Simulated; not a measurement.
AlBRu$_{3}$:
```
AlBRu3
1.0
    4.01240     0.00000     0.00000
    0.00000     4.01240     0.00000
    0.00000     0.00000     4.01240
Al Ru B
1 3 1
Cartesian
  0.00000   0.00000   0.00000
  0.00000   2.00620   2.00620
  2.00620   0.00000   2.00620
  2.00620   2.00620   0.00000
  2.00620   2.00620   2.00620
```

Relaxed with PBEsol. Special points in fractions of this cell's reciprocal vectors: Γ (0.000, 0.000, 0.000); X (0.000, 0.500, 0.000); M (0.500, 0.500, 0.000); R (0.500, 0.500, 0.500).

Question: List the band energies nearest the Fermi level at these points for the unnamed program at the PBEsol with spin–orbit coupling level (PAW).

Answer: In eV from the Fermi level; about four levels below and three above (degenerate sets whole), none deeper than 8.9 eV; points with the same levels are listed once.

```json
[
 {"k": "Γ", "below": "-0.31 -0.31 -0.31 -0.31", "above": "1.49 1.49 1.56 1.56"},
 {"k": "X", "below": "-0.69 -0.69 -0.44 -0.44", "above": "0.10 0.10 1.66 1.66"},
 {"k": "M", "below": "-0.67 -0.67 -0.39 -0.39", "above": "0.08 0.08 0.44 0.44"},
 {"k": "R", "below": "-0.13 -0.13 -0.13 -0.13", "above": "1.26 1.26 1.38 1.38 1.38 1.38"}
]
```

Space group Pm-3m (cubic perovskite). The start of the workflow was typed in or built on a structure type; neither database checked (COD, Materials Project) lists it. Its standing as an ambient phase is unchecked. The cell was relaxed with PBEsol under the symmetry of its start. At this level the phase is dynamically unstable (imaginary phonons). No spin polarisation was allowed. The volume moved by -16 % from the start of the relaxation.

Potentials: the earlier of the program's two PAW sets. The files were generated under PBE; for other functionals the program regenerates the frozen cores, and for LDA and PBEsol the local potential too.
